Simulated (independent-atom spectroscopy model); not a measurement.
X-ray reflectivity of Si₃N₄ / NiO / VO₂ / ZrN / SiO₂

Simulated: specular X-ray reflectivity by Parratt recursion with Névot-Croce roughness and Henke factors; no beam divergence or background; θ is the grazing angle of incidence, not 2θ. Photon energy 17479.3 eV; layers from the top.

```
layer  density (g/cm³)  thickness (nm)  roughness of its top (nm)
Si₃N₄             3.08            2.84                       0.95
  NiO             5.93            2.68                       0.21
  VO₂             4.31            48.5                       0.89
  ZrN             6.43            2.92                        0.9
 SiO₂              2.2       substrate                       0.97
```

| θ (°) | log₁₀ R |
| --- | --- |
| 0.06 | -0.01 |
| 0.07 | -0.01 |
| 0.08 | -0.01 |
| 0.09 | -0.01 |
| 0.1 | -0.01 |
| 0.11 | -0.02 |
| 0.12 | -0.02 |
| 0.13 | -0.04 |
| 0.14 | -0.62 |
| 0.15 | -0.76 |
| 0.16 | -0.55 |
| 0.17 | -1.31 |
| 0.18 | -0.89 |
| 0.19 | -1.12 |
| 0.2 | -1.71 |
| 0.21 | -1.14 |
| 0.22 | -1.66 |
| 0.23 | -1.94 |
| 0.24 | -1.45 |
| 0.25 | -1.92 |
| 0.26 | -2.56 |
| 0.27 | -1.79 |
| 0.28 | -2.03 |
| 0.29 | -3.89 |
| 0.3 | -2.27 |
| 0.31 | -2.18 |
| 0.32 | -2.96 |
| 0.33 | -3.17 |
| 0.34 | -2.50 |
| 0.35 | -2.68 |
| 0.36 | -4.03 |
| 0.37 | -3.16 |
| 0.38 | -2.79 |
| 0.39 | -3.09 |
| 0.4 | -5.81 |
| 0.41 | -3.26 |
| 0.42 | -3.01 |
| 0.43 | -3.45 |
| 0.44 | -4.47 |
| 0.45 | -3.29 |
| 0.46 | -3.22 |
| 0.47 | -3.84 |
| 0.48 | -3.92 |
| 0.49 | -3.36 |
| 0.5 | -3.48 |
| 0.51 | -4.13 |
| 0.52 | -3.76 |
| 0.53 | -3.51 |
| 0.54 | -3.78 |
| 0.55 | -4.14 |
| 0.56 | -3.78 |
| 0.57 | -3.74 |
| 0.58 | -4.07 |
| 0.59 | -4.11 |
| 0.6 | -3.90 |
| 0.61 | -4.01 |
| 0.62 | -4.26 |
| 0.63 | -4.15 |
| 0.64 | -4.09 |
| 0.65 | -4.26 |

The reflectivity stays below one half from 0.14° on. Away from its ends the grid shows 15 minima deeper than 0.02 in log₁₀ R, and log₁₀ R is -4.3 at 0.65°. Above the critical angle this step would barely resolve the fastest fringes.
